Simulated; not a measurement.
AlN in space group P4/mmm (No. 123; Al on 1c, N on 1a) under volume change, plane-wave PAW PBE+D3(BJ), shape and atoms relaxed at each volume.

```
V (Å³/atom)  E − E(relaxed) (meV/atom)  P (GPa)  gap on the k-mesh (eV)
-----------  -------------------------  -------  ----------------------
12.568                            12.0     3.61                    0.17
12.983                             4.8     2.04                    0.24
13.397                             1.1     0.87                    0.31
13.811                             0.0     0.00                    0.37
14.226                             0.8    -0.61                    0.44
14.640                             2.9    -1.01                    0.50
15.054                             5.9    -1.28                    0.57
```

What does a third-order Birch–Murnaghan fit give for V₀, B₀ and B′?

V₀ = 13.81 Å³/atom, B₀ = 24.1 GPa, B′ = 10.4.

How does the gap respond to pressure near equilibrium?

dE_g/d ln V ≈ 2.2 eV, so dE_g/dP = −(dE_g/d ln V)/B₀ ≈ -91 meV/GPa (for the gap sampled on this mesh).

The cell is a constructed one: a structure type filled with these elements; neither database checked (COD, Materials Project) lists it. It is not the phase usual at ambient conditions (wurtzite, space group No. 186). The cell was relaxed with PBE+D3(BJ) under the symmetry of its start. At this level the phase is dynamically unstable (imaginary phonons).

Potentials: the later of the program's two PAW sets.
